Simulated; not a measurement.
One crystal and one scan (trigonal deformation path) at two levels, PBE (plane waves to 420 eV, PAW, scalar-relativistic) and PBEsol (plane waves to 420 eV, PAW, scalar-relativistic), each from its own relaxed cell and on its own mesh. The cell shown is that of PBE.

hypothetical Al (diamond)

```xyz
2
Lattice="0.0000 3.0238 3.0238 3.0238 0.0000 3.0238 3.0238 3.0238 0.0000" Properties=species:S:1:pos:R:3 pbc="T T T"
Al     4.5357     4.5357     4.5357
Al     3.0238     3.0238     3.0238
```

Trigonal deformation path: ratio = (stretch along [111]) / (stretch normal to [111]), with the cubic cell at 1. The volume and the fractional atomic positions are held. The atoms could lower the energy by moving, so these are clamped-ion values.

E is the zero-smearing estimate. Al was placed on the diamond prototype; in this space group it isn't among the measured cells at hand, so it is a hypothetical phase, unless it forms under other conditions; the measured ambient cells at hand have space group No. 225. Al was relaxed with its symmetry unable to fall. (PBE) Left out: 4 of 17 points, with atoms too close for the PAW data. (PBEsol) Left out: 4 of 17 points, with atoms too close for the PAW data. Meshes differ from point to point; differences under 0.01 eV/atom mean nothing. Percentages come from the unrounded values. Both scans cover ratio from 0.611 to 1.240.

| quantity | PBE | PBEsol | PBE − PBEsol |
|---|---|---|---|
| Lattice constant a (Å) | 6.048 | 5.995 | +0.053 (+0.9 %) |

PBE gives the higher value for: lattice constant a. Both give the same starting structure (ratio 1) on this path: an energy minimum. Neither level is exact: the differences show how much the result hangs on the functional.

ΔE (eV/atom), each from the cubic cell at ratio 1 of its own level:

| ratio | PBE | PBEsol |
|---|---|---|
| 0.611 | 1.42 | 1.47 |
| 0.669 | 0.84 | 0.86 |
| 0.726 | 0.47 | 0.48 |
| 0.783 | 0.24 | 0.25 |
| 0.840 | 0.11 | 0.11 |
| 0.897 | 0.04 | 0.04 |
| 0.954 | 0.01 | 0.01 |
| 1.000 | 0.00 | 0.00 |
| 1.011 | 0.00 | 0.00 |
| 1.069 | 0.01 | 0.01 |
| 1.126 | 0.04 | 0.04 |
| 1.183 | 0.07 | 0.07 |
| 1.240 | 0.11 | 0.11 |

(A scan under strain: stresses follow from slopes of the energy per volume, elastic moduli from its curvatures.)
